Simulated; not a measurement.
# TiAl3-type ThIr3

Computed with an electronic-structure code (plane waves, PAW, 420 eV cutoff): PBEsol, scalar-relativistic, no spin polarisation, Γ-centred 10×10×10 mesh, 0.05 eV Gaussian smearing; PAW files: the program's generated set soft_2.

Space group I4/mmm (No. 139). a = 4.117 Å, b = 4.117 Å, c = 8.197 Å, α = 90.00°, β = 90.00°, γ = 90.00°
```
atom  site  symmetry       x       y       z
  Th    2a     4/mmm  0.0000  0.0000  0.0000
  Ir    2b     4/mmm  0.5000  0.5000  0.0000
  Ir    4d      -4m2  0.0000  0.5000  0.2500
```

The cell came from substitution into a structure type; no database entry of this phase was matched, which doesn't show that none exists.

Question: Which orbitals carry the states at the Fermi level, and how many states are there?

Answer: Within 0.1 eV of it: Ir 5d 80 %, Th 6d 11 % (shares among the projected shells; no valence p shell of Ir is among them; no valence p shell of Th is among them). The density of states at the Fermi level is about 3.2 states/eV per cell, averaged over 0.3 eV.

Density of states (tetrahedra, averaged over 0.3 eV; states/eV per cell of 4 atoms; energy in eV from the Fermi level; projections on Löwdin-orthogonalised atomic orbitals, summed over sites):

```csv
E,total,Ir 5d,Th 6d,Th 5f,Ir 6s,Th 7s
-7.60,0.1,0.0,0.0,0.0,0.1,0.0
-7.30,0.2,0.0,0.0,0.0,0.1,0.1
-7.00,0.2,0.0,0.0,0.0,0.1,0.1
-6.70,0.3,0.0,0.0,0.0,0.2,0.1
-6.40,0.5,0.1,0.0,0.0,0.2,0.1
-6.10,1.2,0.4,0.2,0.0,0.4,0.1
-5.80,2.8,1.1,0.6,0.0,0.8,0.1
-5.50,3.2,1.5,0.7,0.0,0.7,0.1
-5.20,4.3,2.5,0.9,0.0,0.7,0.1
-4.90,4.6,3.0,0.8,0.1,0.5,0.1
-4.60,4.8,3.5,0.6,0.1,0.3,0.1
-4.30,5.4,4.3,0.4,0.1,0.2,0.2
-4.00,4.8,3.9,0.4,0.1,0.1,0.1
-3.70,5.2,4.2,0.5,0.2,0.1,0.1
-3.40,5.4,4.5,0.5,0.2,0.1,0.1
-3.10,4.7,3.8,0.5,0.1,0.1,0.1
-2.80,5.9,4.8,0.5,0.1,0.2,0.1
-2.50,5.1,4.2,0.3,0.2,0.2,0.1
-2.20,7.4,6.3,0.4,0.2,0.2,0.1
-1.90,6.0,5.1,0.3,0.2,0.1,0.0
-1.60,6.3,5.2,0.4,0.3,0.2,0.1
-1.30,6.0,4.8,0.5,0.3,0.2,0.1
-1.00,6.6,5.3,0.5,0.2,0.2,0.1
-0.70,4.8,3.9,0.3,0.2,0.2,0.1
-0.40,4.5,3.4,0.6,0.2,0.2,0.1
-0.10,3.5,2.7,0.4,0.1,0.1,0.0
0.20,3.1,2.5,0.3,0.1,0.1,0.0
0.50,3.9,2.9,0.3,0.1,0.3,0.0
0.80,1.8,1.2,0.2,0.1,0.2,0.0
1.10,1.5,0.9,0.2,0.1,0.2,0.0
1.40,1.2,0.5,0.3,0.1,0.2,0.1
1.70,1.1,0.3,0.3,0.1,0.1,0.1
2.00,1.2,0.3,0.3,0.2,0.1,0.1
2.30,1.6,0.4,0.4,0.4,0.2,0.0
2.60,5.4,1.6,1.3,1.2,0.9,0.0
2.90,3.2,0.8,0.8,1.1,0.3,0.0
3.20,3.0,0.6,0.6,1.3,0.2,0.0
3.50,2.5,0.4,0.5,1.3,0.1,0.0
3.80,3.6,0.5,0.6,2.2,0.1,0.0
```

The calculation's cell holds 63 valence electrons, an odd number. Without magnetic order each band takes two, so one stays part-filled and the crystal must be a metal. (Only strong correlation, outside this picture, could make a Mott insulator of it.)

For elements this heavy, spin–orbit coupling would shift levels and gaps; it isn't included here.

Time and hardware: the PBEsol single point behind this (4 atoms in its input) needed 14 s on 4 threads (processor not recorded). The program was a development build.
